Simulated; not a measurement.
AlCo (nearly CsCl type, P4/mmm), plane-wave PAW r²SCAN, all energies at zero smearing, with the estimated change up to a 700 eV cutoff added, with one set of potentials and settings (totals compare only within such a set). Cell of 4 atoms (2 Al, 2 Co): -11346.078 eV.

```tsv
element	reference phase	E (eV/atom)
Al	Fm-3m, 1 atoms in the cell	-540.4083
Co	Fm-3m, 1 atoms in the cell, spin-polarised	-5131.5584
```

Formation energy per atom, worked out: (-11346.078 − 2×(-540.4083) − 2×(-5131.5584))/4 = -0.536 eV/atom (-52 kJ per mol of atoms), at 0 K, without zero-point energy or fitted corrections.

The cell lies within 0.08 Å of space group Pm-3m (CsCl type), so the lower symmetry may be a remainder of the relaxation or due to the spin order. The r²SCAN relaxation kept the symmetry of its start, as lowered by the spin order. Magnetic state: antiferromagnetic, chosen from 3 collinear starts compared on coarse meshes (ties went to the first, and starts can fall back to one state), not a proven ground state. Other orbital occupations within this spin state were not tried. The references are the lowest solids computed at this level, not always the standard phases.

Potentials: the later of the program's two PAW sets.
